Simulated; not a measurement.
ZrGeS:
```
ZrGeS
1.0
    3.65065     0.00000     0.00000
    0.00000     3.65065     0.00000
    0.00000     0.00000     8.07892
Zr S Ge
2 2 2
Direct
  0.00000   0.50000   0.27608
  0.50000   0.00000   0.72392
  0.00000   0.50000   0.62106
  0.50000   0.00000   0.37894
  0.00000   0.00000   0.00000
  0.50000   0.50000   0.00000
```

Relaxed with PBE. Special points in fractions of this cell's reciprocal vectors: Γ (0.000, 0.000, 0.000); X (0.000, 0.500, 0.000); M (0.500, 0.500, 0.000); Z (0.000, 0.000, 0.500); R (0.000, 0.500, 0.500); A (0.500, 0.500, 0.500).

Q: List the band energies nearest the Fermi level at these points for PBE (plane waves, PAW).

A: In eV from the Fermi level; about four levels below and three above (degenerate sets whole), none deeper than 8.9 eV; points with the same levels are listed once.

```
k                          below                above
-  -----------------------------  -------------------
Γ  -2.29 -2.29 -2.23 -1.19 -0.43       0.56 0.91 1.12
X        -1.76 -1.76 -0.52 -0.52  0.64 0.64 1.78 1.78
M        -3.78 -3.78 -2.30 -2.30  2.43 2.43 2.69 2.69
Z  -2.74 -2.74 -2.52 -2.28 -2.28       0.03 0.93 1.09
R        -1.98 -1.98 -0.25 -0.25  0.80 0.80 1.75 1.75
A        -3.66 -3.66 -2.36 -2.36  1.48 1.48 2.45 2.45
```

Space group P4/nmm. The workflow started from an entry of the Crystallography Open Database (COD). Its standing as an ambient phase is unchecked. Symmetry was held in the PBE relaxation; its stability against distortions is not shown here. The run is not spin-polarised. Scalar-relativistic: spin–orbit coupling is off unless named, which matters more the heavier the elements.

Potentials: the later of the program's two PAW sets.
